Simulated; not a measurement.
GaN in space group I4mm (No. 107; Ga on 2a, N on 2a) at seven volumes, plane-wave PAW HSE06, shape and atoms relaxed at each. One row is withheld.

```tsv
V (Å³/atom)	P (GPa)	gap on the k-mesh (eV)
9.110	20.42	1.77
9.410	?	?
9.711	6.39	1.56
10.011	0.00	1.46
10.311	-5.68	1.37
10.612	-10.60	1.29
10.912	-14.84	1.21
```

Problem. Fit the shown pressures and predict the withheld one.

Solution. Third-order Birch–Murnaghan: P = (3/2)B₀(x^(7/2) − x^(5/2))[1 + (3/4)(B′ − 4)(x − 1)] with x = (V₀/V)^(2/3). Least squares on the six rows gives V₀ = 10.013 Å³/atom, B₀ = 194.2 GPa, B′ = 2.44. At V = 9.410, x = 1.0423 and P = 12.98 GPa. The run itself gave 13.49 GPa.

Problem. Do the same for the gap.

Solution. A parabola in y = ln(V/V₀) gives E_g = 1.46 + (-3.1)y + (2)y² eV; at y = -0.0621 that is 1.66 eV. The run gave 1.66 eV.

The workflow started from a Materials Project entry (that database holds measured and hypothetical structures alike); the Crystallography Open Database copy checked does not list it. It is not the phase usual at ambient conditions (wurtzite, space group No. 186). The HSE06 relaxation kept the symmetry of its start; whether a distortion lowers the energy is not shown. Spin–orbit coupling is left out wherever it is not named.

Potentials: the earlier of the program's two PAW sets. The files were generated under PBE; for other functionals the program regenerates the frozen cores, and for LDA and PBEsol the local potential too.
